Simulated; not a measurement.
Monolayer WB (hexagonal MBene M2B2-type, P6/mmm in the vacuum cell, 4 atoms) under equal strain ε along x and y, atoms relaxed, DFT-r²SCAN+D4 with PAW potentials. Strained cells keep size and symmetry, so buckling is not allowed; words on stability below refer to the unstrained layer.

```csv
ε (%),tension xx (N/m)
-4,-10.94
-2,-8.73
0,0.01
2,?
4,12.04
```

Problem. Fit the shown tensions and predict the withheld one.

Solution. A parabola gives σ = -1.36 + 298.6ε + (1049)ε² N/m. Its slope at zero strain is a poor estimate of C11 + C12, since the fit gives -1.36 N/m there and the run 0.01 N/m. At ε = 0.02 that is 5.03 N/m. The run itself gave 6.69 N/m. The fit is spoiled by the point at -4 %: from -2 to -4 % the layer thickens sharply, from 2.95 to 3.12 Å between outermost nuclei, and the compressive stress grows far less than over the first 2 %. A parabola can't follow that bend.

The layer was typed in or built on a layer type; whether it exists free-standing was not checked. The cell was relaxed with r²SCAN+D4 under the symmetry of its start; its stability against distortions is not shown here. The run is not spin-polarised. Scalar-relativistic: spin–orbit coupling is off unless named, which matters more the heavier the elements.

Potentials: the later of the program's two PAW sets.
